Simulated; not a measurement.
NbIr (rock salt), relaxed with PBEsol (plane waves, PAW): a = b = c = 5.2135 Å, α = β = γ = 90.00°.

| Property | Result |
|---|---|
| ΔH_f (eV/atom) | 0.14 |
| B₀ by P(V) fit (GPa) | 220 |

Q: The same phase is relaxed and computed with PBE in the same code. What are the cell and these values now?

A: a = b = c = 5.271 Å, α = β = γ = 90.00°.

* **ΔH_f (eV/atom)**: 0.07
* **B₀ by P(V) fit (GPa)**: 200

Typed or built starts, not in the databases checked: NbIr, rock salt. Unstable at this level: NbIr, rock salt with PBEsol. All cells were relaxed under the symmetry of their starts (and spin orders); stability against distortions was not tested throughout. Rows with no word on spin ran without spin polarisation. Spin–orbit coupling is left out wherever it is not named.

Potentials: the earlier of the program's two PAW sets. The files were generated under PBE; for other functionals the program regenerates the frozen cores, and for LDA and PBEsol the local potential too.

The program is a plane-wave DFT code.

Formation energies count from the lowest solids of the elements computed at the same level, not from gases.
